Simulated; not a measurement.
The relaxed structure here is a generated cell of Ta: the first start was made by placing the elements on the sites of a structure type, and the end was not matched to a known phase here, so it may be hypothetical. Known forms of Ta include space group No. 229.

The end point of a relaxation of Ta. Computed with PBE (plane waves to 420 eV, PAW, scalar-relativistic).

```
CELL_PARAMETERS angstrom
      0.00000     3.83946     3.83946
      3.83946     0.00000     3.83946
      3.83946     3.83946     0.00000
ATOMIC_POSITIONS crystal
  Ta 0.50000 0.50000 0.50000
  Ta 0.75000 0.75000 0.75000
  Ta 0.12500 0.62500 0.12500
  Ta 0.62500 0.12500 0.12500
  Ta 0.12500 0.12500 0.62500
  Ta 0.12500 0.12500 0.12500
```

Problem. Determine the symmetry and give the standard cell with its independent sites.

Solution. Space group Fd-3m, origin choice 1 (No. 227); a = b = c = 7.6789 Å, α = β = γ = 90.00°

```csv
atom,site,symmetry,x,y,z
Ta,8a,-43m,0.0000,0.0000,0.0000
Ta,16d,.-3m,0.6250,0.6250,0.6250
```

Problem. Give the shortest distances between elements (the closest pairs, up to four, under 3.6 Å).

Solution. Ta–Ta 2.71 Å.

The volume per atom is 18.87 Å³ and the band gap is no gap (metallic). The density of states at the Fermi level comes out as about 1.1 states/eV/atom (0.05 eV Fermi–Dirac broadening, 9×9×9 k-mesh).

No spin polarisation in the result.

The run could not lose the symmetry of its start: the end is stationary, and may be a saddle point rather than a minimum.
